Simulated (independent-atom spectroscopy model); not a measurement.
## X-ray reflectivity of SrTiO₃ / HfN / InP

Simulated: specular X-ray reflectivity by Parratt recursion with Névot-Croce roughness and Henke factors; no beam divergence or background; θ is the grazing angle of incidence, not 2θ. Photon energy 8047.8 eV; layers from the top.

| layer | density (g/cm³) | thickness (nm) | roughness of its top (nm) |
| --- | --- | --- | --- |
| SrTiO₃ | 4.67 | 26.5 | 0.3 |
| HfN | 12.8 | 3.25 | 0.7 |
| InP | 4.81 | substrate | 0.12 |

(θ (°), log₁₀ R): (0.080, -0.01), (0.110, -0.02), (0.140, -0.02), (0.170, -0.03), (0.200, -0.04), (0.230, -0.05), (0.260, -0.07), (0.290, -0.12), (0.320, -0.67), (0.350, -0.55), (0.380, -0.60), (0.410, -1.57), (0.440, -1.04), (0.470, -0.85), (0.500, -1.14), (0.530, -1.81), (0.560, -1.45), (0.590, -1.23), (0.620, -1.38), (0.650, -1.88), (0.680, -2.05), (0.710, -1.68), (0.740, -1.63), (0.770, -1.90), (0.800, -2.46), (0.830, -2.35), (0.860, -2.04), (0.890, -2.06), (0.920, -2.41), (0.950, -3.06), (0.980, -2.74), (1.010, -2.45), (1.040, -2.52), (1.070, -2.97), (1.100, -3.90), (1.130, -3.17), (1.160, -2.89), (1.190, -3.03), (1.220, -3.67), (1.250, -4.67), (1.280, -3.48), (1.310, -3.31), (1.340, -3.60), (1.370, -4.82), (1.400, -4.07), (1.430, -3.57), (1.460, -3.60), (1.490, -4.16), (1.520, -5.21), (1.550, -3.85)

The reflectivity stays below one half from 0.32° on. Away from its ends the grid shows 10 minima deeper than 0.02 in log₁₀ R, and log₁₀ R is -3.9 at 1.55°.
